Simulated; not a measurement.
The relaxed structure here is a generated cell of Hf: the first start was made by placing the elements on the sites of a structure type, and the end was not matched to a known phase here, so it may be hypothetical. Known forms of Hf include space group No. 194.

The end point of a relaxation of Hf. Space group Ia-3d (No. 230). The numbers are results of r2SCAN (plane waves to 500 eV, PAW, scalar-relativistic), not measurements.

```cif
data_Hf16
_chemical_formula_sum 'Hf16'
_space_group_name_H-M_alt 'Ia-3d'
_space_group_IT_number 230
_space_group_name_Hall '-I 4bd 2c 3'
_cell_length_a 7.47884
_cell_length_b 7.47884
_cell_length_c 7.47884
_cell_angle_alpha 90.000
_cell_angle_beta 90.000
_cell_angle_gamma 90.000
loop_
_atom_site_label
_atom_site_type_symbol
_atom_site_symmetry_multiplicity
_atom_site_Wyckoff_symbol
_atom_site_fract_x
_atom_site_fract_y
_atom_site_fract_z
_atom_site_occupancy
Hf1 Hf 16 b 0.12500 0.12500 0.12500 1
```
(The calculation used a cell of 8 atoms; values per cell refer to that cell.)

```yaml
volume_per_atom: 26.14 Å³
band_gap: no gap (metallic)
Density of states at the Fermi level: about 2.0 states/eV/atom (0.05 eV Fermi–Dirac broadening, 9×9×9 k-mesh)
shortest_distances: Hf–Hf 2.64 Å
k-mesh: 9×9×9
```

Band energies at high-symmetry points (eV from the Fermi level; labels of this space group; no spin-orbit coupling), from −5 eV up to 2.1 eV:

| point | energies |
|---|---|
| Γ | -2.26 -2.26 -2.05 -2.05 -2.05 -1.34 -1.33 -1.33 -1.33 -0.85 -0.85 -0.85 -0.39 -0.39 -0.39 -0.29 -0.29 -0.22 -0.22 -0.22 0.24 1.51 1.51 1.63 1.63 1.63 |
| H | -3.23 -3.23 -3.23 -3.23 -3.23 -3.23 -1.46 -1.46 -1.46 -1.46 -1.46 -1.46 0.36 0.36 0.51 0.51 0.51 0.51 0.85 0.85 0.85 0.85 0.85 0.85 2.05 2.05 2.05 2.05 2.05 2.05 |
| N | -4.65 -4.65 -2.88 -2.88 -1.90 -1.90 -1.80 -1.80 -1.53 -1.53 -0.47 -0.47 -0.45 -0.45 -0.12 -0.12 -0.06 -0.06 0.67 0.67 0.84 0.84 1.05 1.05 1.58 1.58 |
| P | -3.98 -3.98 -3.98 -3.98 -1.97 -1.97 -1.97 -1.97 -0.54 -0.54 -0.54 -0.54 -0.33 -0.33 -0.33 -0.33 0.30 0.30 0.30 0.30 0.71 0.71 0.71 0.71 |

No spin polarisation in the result.

The run could not lose the symmetry of its start: the end is stationary, and may be a saddle point rather than a minimum.
